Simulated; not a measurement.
InSb:
```yaml
crystal:
  lattice:
    - [4.67716, 0.00000, 0.00000]
    - [-2.33858, 4.05054, 0.00000]
    - [0.00000, 0.00000, 28.00000]
  atoms:
    - { symbol: In, position: [0.33333, 0.66667, 0.51356] }
    - { symbol: Sb, position: [0.66667, 0.33333, 0.48644] }
```
The layer is periodic in x and y and isolated along z.

Relaxed with PBE. Special points in fractions of this cell's reciprocal vectors: Γ (0.000, 0.000, 0.000); M (0.500, 0.000, 0.000); K (0.333, 0.333, 0.000).

Question: List the band energies nearest the valence-band maximum at these points for PBE with spin–orbit coupling in a plane-wave PAW code.

Answer: In eV from the valence-band maximum; about four levels below and three above (degenerate sets whole), none deeper than 8.9 eV; … stands for higher levels left out; points with the same levels are listed once.

| k | below | above |
|---|---|---|
| Γ | -0.50 -0.50 0.00 0.00 | 0.48 0.48 2.68 2.68 |
| M | -1.40 -1.40 -0.69 -0.69 | 1.10 1.10 2.12 2.12 |
| K | -2.63 -2.48 -0.29 -0.24 | 1.06 1.17 … |

Space group P3m1 (buckled honeycomb). The layer was typed in or built on a layer type; whether it exists free-standing was not checked. Symmetry was held in the PBE relaxation; its stability against distortions is not shown here.

Potentials: the later of the program's two PAW sets.
